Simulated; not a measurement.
A starting guess for SiGeC2:

```
CELL_PARAMETERS angstrom
      3.29800     0.00000     0.00000
      0.00000     3.29800     0.00000
      0.00000     0.00000     4.64510
ATOMIC_POSITIONS crystal
  Ge 0.50000 0.50000 0.50000
  Si 0.00000 0.00000 0.00000
  C  0.50000 0.00000 0.73826
  C  0.00000 0.50000 0.26174
```

Task: What pressure and largest force component does PBEsol in a plane-wave PAW code find here?

Result: -18.8 GPa and 2.34 eV/Å.

Task: Cell and atoms are relaxed under the start's symmetry. What changes?

Result: The volume shrinks by 12.2 % and the energy changes by -179 meV/atom; space group P-4m2. Structure at the end of this first relaxation, on a coarse k-mesh:
```
CELL_PARAMETERS angstrom
      3.15617     0.00000     0.00000
      0.00000     3.15617     0.00000
      0.00000     0.00000     4.45239
ATOMIC_POSITIONS crystal
  Ge 0.50000 0.50000 0.50000
  Si 0.00000 0.00000 0.00000
  C  0.50000 0.00000 0.76366
  C  0.00000 0.50000 0.23634
```

The start of the workflow was typed in or built on a structure type; neither database checked (COD, Materials Project) lists it. Its standing as an ambient phase is unchecked. The cell was relaxed with PBEsol under the symmetry of its start; its stability against distortions is not shown here.

Potentials: the later of the program's two PAW sets.
